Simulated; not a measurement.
YN (rock salt, Fm-3m) under volume change, DFT-PBE with PAW potentials, scaled uniformly.

```
V (Å³/atom)  E − E(relaxed) (meV/atom)  P (GPa)  gap on the k-mesh (eV)
-----------  -------------------------  -------  ----------------------
13.432                            70.0    18.34                    0.03
13.875                               …        …                       …
14.317                             6.9     5.18                    0.16
14.760                             0.0     0.00                    0.21
15.203                             6.2    -4.43                    0.26
15.646                            23.8    -8.21                    0.30
16.089                               …        …                       …
```

Task: Some entries are withheld; supply them.

Result: 
- 16.089, E − E(relaxed) (meV/atom): 51.1
- 16.089, P (GPa): -11.44
- 16.089, gap on the k-mesh (eV): 0.34
- 13.875, E − E(relaxed) (meV/atom): 29.4
- 13.875, P (GPa): 11.24
- 13.875, gap on the k-mesh (eV): 0.10

Task: What does a third-order Birch–Murnaghan fit give for V₀, B₀ and B′?

Result: V₀ = 14.76 Å³/atom, B₀ = 159 GPa, B′ = 4.2.

The cell was relaxed with PBE under the symmetry of its start. No spin polarisation was allowed. Spin–orbit coupling is left out wherever it is not named.

Potentials: the later of the program's two PAW sets.
